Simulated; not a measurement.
**Energy ranking of DyInRh structures**

All numbers below come from DFT PBE, scalar-relativistic, plane waves, PAW, and for the lanthanide a 4f-in-core norm-conserving potential. All cells share a 630 eV cutoff and Γ-centred k meshes spaced at most about 0.3 Å⁻¹ (about 0.25 or finer for metals, 2π included). No spin polarisation.

Formation energies are uncorrected and refer to the elements' standard structures at the same level.

All energies are static (0 K, no zero-point motion). The comparison covers the computed candidates alone.

Invented guesses were relaxed alike, and ends that match in structure were merged. ΔE counts from the first row. Coordination counts all near atoms (those within 1.25 times the shortest distance at each site; a plus sign parts nearer from farther groups). The ends were matched against large subsets of the Crystallography Open Database and the Materials Project, so a missing match doesn't prove that a structure is unreported.

```tsv
#	reached from	type and space group	atoms	Å³/atom	coordination	ΔE (meV/atom)	gap on mesh (eV)	in databases
1	BaCuBi type (P6_3/mmc)	P6_3/mmc (No. 194)	6	21.2	Dy 14, In 3+8, Rh 3+8	0	0.00	no match
2	NaAlSi type (P4/nmm)	P4/nmm (No. 129)	6	21.9	Dy 1+8, In 8+4, Rh 5+4	24	0.00	no match
3	TmCuSi type (P-6m2)	P-6m2 (No. 187)	3	21.6	Dy 14, In 3+6, Rh 3+6	75	0.00	no match
```

The lowest: Space group P6_3/mmc (No. 194), hexagonal, a = 4.726 Å, c = 6.578 Å. Dy is surrounded by 6 In at 3.19 Å, 6 Rh at 3.19 Å and 2 Dy at 3.29 Å; In has 3 Rh at 2.73 Å, 6 Dy at 3.19 Å and 2 Rh at 3.29 Å; Rh is surrounded by 3 In at 2.73 Å, 6 Dy at 3.19 Å and 2 In at 3.29 Å. Its energy over the elements is −0.62 eV/atom. It lies below the elements, which doesn't yet make it stable against other compounds or structures. The Crystallography Open Database (COD) lists this formula in space group No. 189, and no cell compared here matches those entries.

```cif
data_structure
_symmetry_space_group_name_H-M 'P 1'
_symmetry_Int_Tables_number 1
_cell_length_a 4.7255
_cell_length_b 4.7255
_cell_length_c 6.5781
_cell_angle_alpha 90.000
_cell_angle_beta 90.000
_cell_angle_gamma 120.000
_cell_volume 127.21
loop_
_atom_site_label
_atom_site_type_symbol
_atom_site_fract_x
_atom_site_fract_y
_atom_site_fract_z
_atom_site_occupancy
Dy1 Dy 0.00000 0.00000 0.00000 1
Dy2 Dy 0.00000 0.00000 0.50000 1
In1 In 0.33333 0.66667 0.75000 1
In2 In 0.66667 0.33333 0.25000 1
Rh1 Rh 0.33333 0.66667 0.25000 1
Rh2 Rh 0.66667 0.33333 0.75000 1
```

The second: Space group P4/nmm (No. 129), tetragonal, a = 4.269 Å, c = 7.217 Å. Dy has 1 Rh at 2.79 Å, 4 Rh at 3.11 Å, 4 In at 3.36 Å and 4 Dy at 3.64 Å; In is surrounded by 4 Rh at 2.82 Å, 4 In at 3.02 Å and 4 Dy at 3.36 Å; Rh has 1 Dy at 2.79 Å, 4 In at 2.82 Å and 4 Dy at 3.11 Å. Counting all near atoms, the first has Dy 14, In 3+8, Rh 3+8 and the second has Dy 1+8, In 8+4, Rh 5+4. Cells relaxed within their symmetry can be saddle points.

```cif
data_structure
_symmetry_space_group_name_H-M 'P 1'
_symmetry_Int_Tables_number 1
_cell_length_a 4.2694
_cell_length_b 4.2694
_cell_length_c 7.2175
_cell_angle_alpha 90.000
_cell_angle_beta 90.000
_cell_angle_gamma 90.000
_cell_volume 131.56
loop_
_atom_site_label
_atom_site_type_symbol
_atom_site_fract_x
_atom_site_fract_y
_atom_site_fract_z
_atom_site_occupancy
Dy1 Dy 0.50000 0.00000 0.64118 1
Dy2 Dy 0.00000 0.50000 0.35882 1
In1 In 0.00000 0.00000 0.00000 1
In2 In 0.50000 0.50000 0.00000 1
Rh1 Rh 0.50000 0.00000 0.25482 1
Rh2 Rh 0.00000 0.50000 0.74518 1
```

Some types were kept out of the candidates beforehand, so the set may lack a known form.

The lanthanide is trivalent by construction, without f bands, f moments or other valences. The reference runs of the other elements, and any phases without the lanthanide, used 420 eV, which shifts energies against them by under 10 meV/atom. The lanthanide's reference is the lowest of its hcp, dhcp and fcc cells.
